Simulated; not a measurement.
### Question
Monolayer Ag (flat triangular-type, P6/mmm in the vacuum cell, 1 atoms) is relaxed with DFT-r²SCAN+D4 with PAW potentials. What in-plane lattice constant results?

### Answer
a = 2.747 Å.

Electronic character: metallic. Work function: 4.57 eV. Gap with spin–orbit coupling: none.

The layer was typed in or built on a layer type; whether it exists free-standing was not checked. It is flat by the symmetry kept. The cell was relaxed with r²SCAN+D4 under the symmetry of its start; whether a distortion lowers the energy is not shown. The run is not spin-polarised. The pairwise dispersion correction was not fitted to metals. Scalar-relativistic: spin–orbit coupling is off unless named, which matters more the heavier the elements.

Potentials: the later of the program's two PAW sets.
